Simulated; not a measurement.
A run. Input:

Input:
```yaml
crystal:
  lattice:
    - [4.3694027226, 0.0, 0.0]
    - [-2.1847013613, 3.7840137571, 0.0]
    - [0.0, 0.0, 7.6022228804]
  atoms:
    - { symbol: Ba, position: [0.0, 0.0, 0.0] }
    - { symbol: Mg, position: [0.6666666667, 0.3333333333, 0.3774542407] }
    - { symbol: Mg, position: [0.3333333333, 0.6666666667, 0.6225457593] }
    - { symbol: P, position: [0.6666666667, 0.3333333333, 0.7225048505] }
    - { symbol: P, position: [0.3333333333, 0.6666666667, 0.2774951495] }
kpoints:
  mp_grid: { grid: [7, 7, 4] }
hamiltonian:
  xc: r2scan
  pseudopotentials: { kind: paw }
scf:
  occupations: { method: gaussian, width: 0.01 }
relax:
  f_tol: 0.01
  max_steps: 60
  cell: { stress_tol: 0.008 }
output: { eigenvalues: true }
```

Output (shortened):

```
Pseudopotential: Ba, paw, valence charge 10
Pseudopotential: Mg, paw, valence charge 10
Pseudopotential: P, paw, valence charge 5
Functional definition: r2SCAN
Crystal: 5 atoms, lattice volume = 125.694 Å³
Basis set: ecut = 500 eV, 3129 PW (Γ), exchange–correlation on 128×128×240 points (64 copies of the dense FFT grid, shifted against one another)
Bands: 25, of which v1, the nominal top of the filled ones, is band 20 counted from 1 (19 counted from 0)
Symmetry: 12 space group operations
Space group: P-3m1 (ITA 164), of the structure as read, at distance tolerance 5.0e-5 Å
k-points: 28 of 196
SCF iter   1: F=—  HF=-11341.147860 eV  |F-HF|=—  |Δ(HF+E_count)|=         —  Δρ=5.26e-3  dr2=2.48e-2  dr2_τ=1.22e-2  ethr=1.77e-3  ⟨swp⟩=9.0  Hψ=4055  notcnv=0
preconditioner: auto → Resta (q_TF=auto, 2.254 Å⁻¹)
SCF iter   2: F=—  HF=-11341.253415 eV  |F-HF|=—  |Δ(HF+E_count)|=   1.06e-1  Δρ=2.48e-3  dr2=6.57e-3  dr2_τ=2.46e-4  ethr=6.21e-5  ⟨swp⟩=3.5  Hψ=1743  notcnv=0  defer=28
SCF iter   3: F=—  HF=-11341.253890 eV  |F-HF|=—  |Δ(HF+E_count)|=   4.75e-4  Δρ=8.27e-4  dr2=8.18e-4  dr2_τ=3.33e-5  ethr=1.64e-5  ⟨swp⟩=3.6  Hψ=1304  notcnv=0  defer=28
SCF iter   4: F=—  HF=-11341.254146 eV  |F-HF|=—  |Δ(HF+E_count)|=   2.56e-4  Δρ=2.08e-4  dr2=7.55e-5  dr2_τ=2.02e-6  ethr=2.04e-6  ⟨swp⟩=2.1  Hψ=1076  notcnv=0  defer=28
SCF iter   5: F=—  HF=-11341.254168 eV  |F-HF|=—  |Δ(HF+E_count)|=   2.21e-5  Δρ=4.32e-5  dr2=3.78e-6  dr2_τ=2.19e-7  ethr=1.89e-7  ⟨swp⟩=2.1  Hψ=950  notcnv=0  defer=28
SCF iter   6: F=—  HF=-11341.254169 eV  |F-HF|=—  |Δ(HF+E_count)|=   1.44e-6  Δρ=1.12e-5  dr2=2.69e-7  dr2_τ=1.26e-8  ethr=9.45e-9  ⟨swp⟩=3.0  Hψ=1455  notcnv=0  defer=28
SCF iter   7: F=-11341.254170 eV  HF=-11341.254170 eV  |F-HF|=1.38e-9  |Δ(HF+E_count)|=   1.30e-7  Δρ=2.55e-6  dr2=1.12e-8  dr2_τ=2.38e-10  ethr=2.50e-10  ⟨swp⟩=11.5  Hψ=3668  notcnv=0
SCF 1 converged in 7 iterations: F = -11341.254170 eV  dr2 = 1.12e-8
relax step   1: F+E_penalty+E_count = -11341.25416951 eV  Δ(F+E_penalty+E_count) = +0.000e0 eV  max|allowed force component| = 2.671e-3 eV/Å  Δτ_max = 0.0000 Å  P = -0.006 GPa  Ω = 125.694 Å³  (7 SCF iters, dr2 threshold 1.00e-7 eV, accepted)
Crystal: 5 atoms, lattice volume = 125.656 Å³
iter 1 solved again at ethr=1.32e-8 eV; its pass at ethr=3.10e-3 eV (dr2=5.30e-6 eV) is discarded
SCF iter   1: F=—  HF=-11341.254152 eV  |F-HF|=—  |Δ(HF+E_count)|=         —  Δρ=5.58e-5  dr2=5.24e-6  dr2_τ=1.93e-5  ethr=1.32e-8  ⟨swp⟩=3.0  Hψ=4339  notcnv=0
preconditioner: auto → Resta (q_TF=auto, 2.254 Å⁻¹)
SCF iter   2: F=—  HF=-11341.254183 eV  |F-HF|=—  |Δ(HF+E_count)|=   3.09e-5  Δρ=3.29e-5  dr2=1.42e-6  dr2_τ=4.38e-8  ethr=1.31e-8  ⟨swp⟩=2.0  Hψ=1260  notcnv=0
SCF iter   3: F=—  HF=-11341.254183 eV  |F-HF|=—  |Δ(HF+E_count)|=   5.62e-7  Δρ=1.12e-5  dr2=2.33e-7  dr2_τ=5.42e-9  ethr=3.54e-9  ⟨swp⟩=2.1  Hψ=965  notcnv=0
SCF iter   4: F=—  HF=-11341.254184 eV  |F-HF|=—  |Δ(HF+E_count)|=   1.27e-7  Δρ=2.20e-6  dr2=5.23e-9  dr2_τ=2.31e-10  ethr=5.83e-10  ⟨swp⟩=2.0  Hψ=984  notcnv=0
SCF iter   5: F=-11341.254184 eV  HF=-11341.254184 eV  |F-HF|=1.38e-10  |Δ(HF+E_count)|=   5.62e-9  Δρ=4.49e-7  dr2=2.79e-10  dr2_τ=1.54e-11  ethr=1.11e-11  ⟨swp⟩=6.1  Hψ=3203  notcnv=0
SCF 2 converged in 5 iterations: F = -11341.254184 eV  dr2 = 2.79e-10
relax step   2: F+E_penalty+E_count = -11341.25418354 eV  Δ(F+E_penalty+E_count) = -1.404e-5 eV  max|allowed force component| = 5.413e-3 eV/Å  Δτ_max = 0.0014 Å  P = +0.007 GPa  Ω = 125.656 Å³  energy of the carried Pulay correction = +3.550e-6 eV  (5 SCF …
Crystal: 5 atoms, lattice volume = 125.678 Å³
iter 1 solved again at ethr=8.56e-10 eV; its pass at ethr=3.10e-3 eV (dr2=3.42e-7 eV) is discarded
SCF iter   1: F=—  HF=-11341.254180 eV  |F-HF|=—  |Δ(HF+E_count)|=         —  Δρ=2.27e-5  dr2=3.34e-7  dr2_τ=5.54e-6  ethr=8.56e-10  ⟨swp⟩=4.0  Hψ=4312  notcnv=0
preconditioner: auto → Resta (q_TF=auto, 2.254 Å⁻¹)
SCF iter   2: F=—  HF=-11341.254188 eV  |F-HF|=—  |Δ(HF+E_count)|=   8.17e-6  Δρ=1.39e-5  dr2=1.76e-7  dr2_τ=8.68e-9  ethr=8.34e-10  ⟨swp⟩=2.0  Hψ=1260  notcnv=0
SCF iter   3: F=—  HF=-11341.254188 eV  |F-HF|=—  |Δ(HF+E_count)|=   8.18e-8  Δρ=5.26e-6  dr2=2.94e-8  dr2_τ=1.14e-9  ethr=4.39e-10  ⟨swp⟩=2.1  Hψ=851  notcnv=0
SCF iter   4: F=—  HF=-11341.254188 eV  |F-HF|=—  |Δ(HF+E_count)|=   2.53e-8  Δρ=7.73e-7  dr2=6.89e-10  dr2_τ=3.25e-11  ethr=7.34e-11  ⟨swp⟩=2.0  Hψ=1263  notcnv=0
SCF iter   5: F=-11341.254188 eV  HF=-11341.254188 eV  |F-HF|=2.91e-11  |Δ(HF+E_count)|=  4.73e-10  Δρ=1.77e-7  dr2=4.82e-11  dr2_τ=1.11e-12  ethr=1.00e-12  ⟨swp⟩=6.0  Hψ=3087  notcnv=0
SCF 3 converged in 5 iterations: F = -11341.254188 eV  dr2 = 4.82e-11
relax step   3: F+E_penalty+E_count = -11341.25418830 eV  Δ(F+E_penalty+E_count) = -4.758e-6 eV  max|allowed force component| = 1.120e-3 eV/Å  Δτ_max = 0.0007 Å  P = -0.001 GPa  Ω = 125.678 Å³  energy of the carried Pulay correction = +1.517e-6 eV  (5 SCF …
Crystal: 5 atoms, lattice volume = 125.678 Å³
iter 1 solved again at ethr=1.98e-6 eV; its pass at ethr=3.10e-3 eV (dr2=7.93e-4 eV) is discarded
SCF iter   1: F=—  HF=-11341.254186 eV  |F-HF|=—  |Δ(HF+E_count)|=         —  Δρ=1.27e-6  dr2=2.71e-9  dr2_τ=4.39e-10  ethr=1.98e-6  ⟨swp⟩=3.0  Hψ=5745  notcnv=0
preconditioner: auto → Resta (q_TF=auto, 2.254 Å⁻¹)
SCF iter   2: F=—  HF=-11341.254187 eV  |F-HF|=—  |Δ(HF+E_count)|=   7.62e-7  Δρ=7.81e-7  dr2=1.15e-9  dr2_τ=3.06e-10  ethr=6.78e-12  ⟨swp⟩=4.4  Hψ=2190  notcnv=0
SCF iter   3: F=—  HF=-11341.254187 eV  |F-HF|=—  |Δ(HF+E_count)|=  1.51e-10  Δρ=5.01e-7  dr2=4.07e-10  dr2_τ=4.48e-11  ethr=2.88e-12  ⟨swp⟩=1.4  Hψ=792  notcnv=0
SCF iter   4: F=—  HF=-11341.254187 eV  |F-HF|=—  |Δ(HF+E_count)|=  7.28e-12  Δρ=7.33e-8  dr2=5.66e-12  dr2_τ=8.18e-13  ethr=1.02e-12  ⟨swp⟩=2.0  Hψ=924  notcnv=0
SCF iter   5: F=—  HF=-11341.254187 eV  |F-HF|=—  |Δ(HF+E_count)|=  3.64e-12  Δρ=5.99e-8  dr2=7.12e-12  dr2_τ=7.18e-13  ethr=1.00e-12  ⟨swp⟩=6.6  Hψ=3504  notcnv=0
SCF iter   6: F=—  HF=-11341.254187 eV  |F-HF|=—  |Δ(HF+E_count)|=  5.46e-12  Δρ=3.79e-8  dr2=2.68e-12  dr2_τ=2.25e-13  ethr=1.00e-12  ⟨swp⟩=1.0  Hψ=700  notcnv=0
SCF iter   7: F=-11341.254187 eV  HF=-11341.254187 eV  |F-HF|=0.00e0  |Δ(HF+E_count)|=  5.46e-12  Δρ=2.35e-8  dr2=1.05e-12  dr2_τ=9.10e-14  ethr=1.00e-12  ⟨swp⟩=5.1  Hψ=2500  notcnv=0
SCF 4 converged in 7 iterations: F = -11341.254187 eV  dr2 = 1.05e-12
relax step   4: F+E_penalty+E_count = -11341.25418699 eV  Δ(F+E_penalty+E_count) = +1.314e-6 eV  max|allowed force component| = 1.117e-3 eV/Å  Δτ_max = 0.0000 Å  P = -0.001 GPa  Ω = 125.678 Å³  stress off target by 2.59e-3 GPa  SCF on the basis re-selected at …
basis re-selected at this cell: Δ(F+E_penalty+E_count) = +1.314e-6 eV, ΔP = +0.000 GPa vs the last step
the relaxation is at rest under the 12 symmetry operations that the run kept from its start: a minimum is not shown …
SCF converged after 7 iterations
Stability not checked: this state was not tested for a lower state beside it, because too few of the mixer's solves of this state at the end of the SCF gave a …
Free energy (F): -11341.254187 eV
Harris-Foulkes:  -11341.254187 eV  (|F-HF|=0.00e0)
Internal energy: -11341.254187 eV  (E = F + TS)
E sigma→0 (E₀):  -11341.254187 eV
Fermi energy:    6.849307 eV
--- Per-component energies (eV) ---
  E_band       = -769.495074
  E_kinetic    = 460.268890
  E_local      = -3961.732759  (includes V_loc(G=0)·N_el)
  E_nonlocal   = 313.825059
  E_hartree    = 1448.051153
  E_xc         = -330.025655
  E_vxc        = -358.261371  (∫ρ·V_xc dr)
  E_paw        = -6995.701532  (= ΣΔE_a)
  E_vpaw       = -137.551758  (= ΣTr[D̂ρ^β])
  E_aug_tail   = -0.000003  (compensation charges beyond the density's cutoff)
  E_vtau       = 17.854551  (kinetic-family band-sum trace: ∫τ·v_τ [+ j·A + Jᵃ·Aᵃ] dr)
  E_ewald      = -2275.775655
  E_core_change = -0.163685  (= ΣΔE_core)
  E_smearing   =  0.000000  (= −TS)
  E_closure    =  0.000000  (closes the sum)
  Σ components = -11341.254187   (vs F -11341.254187, Δ=0.00e0)
  [band-id]    e_kinetic+e_local+e_nonlocal+2·e_hartree+e_vxc+e_vpaw+e_augmentation_tail+e_vtau = -769.495087   (vs E_band -769.495074, Δ=-1.32e-5)
--- Forces (eV/Å), atoms counted from 1 ---
  atom   1  Ba     0.00000000     0.00000000     0.00000000
  atom   2  Mg     0.00000000     0.00000000    -0.00111742
  atom   3  Mg     0.00000000     0.00000000     0.00111742
  atom   4  P      0.00000000     0.00000000     0.00033746
  atom   5  P      0.00000000     0.00000000    -0.00033746
  max |Σ_I F_I| component: 1.85e-17 eV/Å
--- Stress (GPa, compression-positive) ---
       -0.002589       0.000000       0.000000
        0.000000      -0.002589       0.000000
        0.000000       0.000000       0.002119
  P = ⅓ Tr σ = -0.0010 GPa (-0.010 kbar)
--- Band table (eV; the first three rows and the last of 28) ---
  k-point 0: bands = ["-71.6860", "-71.6842", "-36.7997", "-36.7907", "-36.7858", "-36.7858", "-36.7774", "-36.7774", "-21.7237", "-6.8488", "-6.3981", "-6.3981", "-3.8543", "-2.5532", "2.8395", "5.2720", "5.2720", "6.0258", "6.0758", "6.0758", "8.4878", …
  k-point 1: bands = ["-71.6860", "-71.6842", "-36.7997", "-36.7907", "-36.7858", "-36.7858", "-36.7774", "-36.7774", "-21.7237", "-6.8632", "-6.3981", "-6.3981", "-3.6842", "-2.7646", "3.1552", "5.3539", "5.3641", "5.3641", "5.9225", "5.9225", "8.8187", …
  k-point 2: bands = ["-71.6860", "-71.6842", "-36.7997", "-36.7907", "-36.7858", "-36.7858", "-36.7774", "-36.7774", "-21.7237", "-6.8772", "-6.3981", "-6.3981", "-3.3339", "-3.1539", "3.6804", "4.5949", "5.6029", "5.6029", "5.6268", "5.6268", "8.8023", …
  k-point 27: bands = ["-71.6853", "-71.6849", "-36.7981", "-36.7969", "-36.7874", "-36.7804", "-36.7790", "-36.7764", "-21.6765", "-6.8942", "-6.7290", "-6.5489", "-2.8888", "-2.6431", "3.1977", "3.2485", "4.0322", "4.5527", "4.7256", "5.0955", "8.9443", …
--- Relaxed structure (3 steps of the walk, 3 accepted, 1 SCFs on fresh bases) ---
  F+E_penalty+E_count = -11341.25418699 eV   max|allowed force component| = 1.117e-3 eV/Å   (the final SCF, on the basis selected at the relaxed cell)
  cell:  # Å, volume = 125.6779 Å³
    - [4.367994502854218, 0.0, 0.0]
    - [-2.183997251427109, 3.782794203062533, 0.0]
    - [0.0, 0.0, 7.606137967858077]
  atoms:
    - { symbol: Ba, position: [0.0, 0.0, 0.0] }
    - { symbol: Mg, position: [0.6666666666666666, 0.33333333333333337, 0.3775351710948872] }
    - { symbol: Mg, position: [0.33333333333333337, 0.6666666666666667, 0.622464828905113] }
    - { symbol: P, position: [0.6666666666666666, 0.33333333333333337, 0.7224994978544192] }
    - { symbol: P, position: [0.33333333333333337, 0.6666666666666667, 0.2775005021455811] }
```

Cost: very roughly 60 core-seconds on shared cores.

The workflow started from a Materials Project entry (that database holds measured and hypothetical structures alike); the Crystallography Open Database copy checked does not list it. Whether it is the stable phase at ambient conditions was not checked. The r²SCAN relaxation kept the symmetry of its start; its stability against distortions is not shown here. Scalar-relativistic: spin–orbit coupling is off unless named, which matters more the heavier the elements.

Potentials: the later of the program's two PAW sets.

The program is a plane-wave DFT code.
